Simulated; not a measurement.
In plane-wave PAW PBEsol, SiGe in the trigonal phase (R-3m; Si on 6c, Ge on 6c) relaxes to a = 3.921 Å, c = 19.175 Å. Si has 4 nearest neighbours from 2.35 Å (tetrahedral); Ge has 4 nearest neighbours from 2.40 Å (tetrahedral). Its formation energy from the elements is 0.012 eV/atom, with no fitted shifts.

It is gapped at this level: 0.33 eV (indirect). The valence maximum lies at Γ and the conduction minimum at F (3 equivalent valleys). HSE06 on the same cell gives 1.01 eV. Gap from PBEsol with spin–orbit coupling: 0.27 eV. Electrons at the band edge weigh 0.11, 0.19, 0.90 mₑ (principal values).

The bulk modulus is 80.8 GPa. The relaxed-ion elastic constants in GPa are C11 = 165, C12 = 44.2, C13 = 34.9, C14 = -12.3, C33 = 171, C44 = 50.8. The elastic constants imply a Debye temperature near 451 K. Perturbation theory gives ε∞ = 15.3 (xx = yy), 15.5 (zz). Born charges are Si -0.05, Ge +0.05 e. Without the LO–TO term the highest mode at Γ lies at 467 cm⁻¹.

The start of the workflow was typed in or built on a structure type; neither database checked (COD, Materials Project) lists it. Whether it is the stable phase at ambient conditions was not checked. The PBEsol relaxation kept the symmetry of its start; of distortions, only those at the zone centre were tested. The references are the lowest solids computed at this level, not always the standard phases. Spin–orbit coupling is left out wherever it is not named.

Potentials: the earlier of the program's two PAW sets. The files were generated under PBE; for other functionals the program regenerates the frozen cores, and for LDA and PBEsol the local potential too.
